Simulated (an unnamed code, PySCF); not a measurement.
## HBF (SMILES [BH]F, multiplicity 2): values from several kinds of calculation

```
quantity                             value                                                                                                           level  conditions
--------------------------  --------------  --------------------------------------------------------------------------------------------------------------  ----------
dipole moment                       0.66 D                                                                                        M06-2X/def2-TZVPD, PySCF         [1]
dipole moment                       0.58 D                                                                                           PBE/def2-TZVPD, PySCF         [1]
dipole moment                       0.64 D                                                                                         ωB97X/def2-TZVPD, PySCF         [1]
mean static polarisability      19.0 bohr³                                                                                        M06-2X/def2-TZVPD, PySCF         [1]
mean static polarisability      20.9 bohr³                                                                                           PBE/def2-TZVPD, PySCF         [1]
mean static polarisability      19.5 bohr³                                                                                         ωB97X/def2-TZVPD, PySCF         [1]
atomisation energy          233.2 kcal/mol  CCSD(T)/CBS(cc-pVQZ,cc-pV5Z) + [CCSDT(Q) - CCSD(T)]/cc-pVQZ + [CCSDTQ - CCSDT(Q)]/cc-pVDZ + core + X2C, unnamed        [2]
```

[1] gas phase, geometry PBE0-D3(BJ)/def2-TZVPD. [2] electronic, to ground-state atoms. No spin-orbit coupling.

Read each number with its level of theory.

The unnamed code is a quantum-chemistry and plane-wave program.
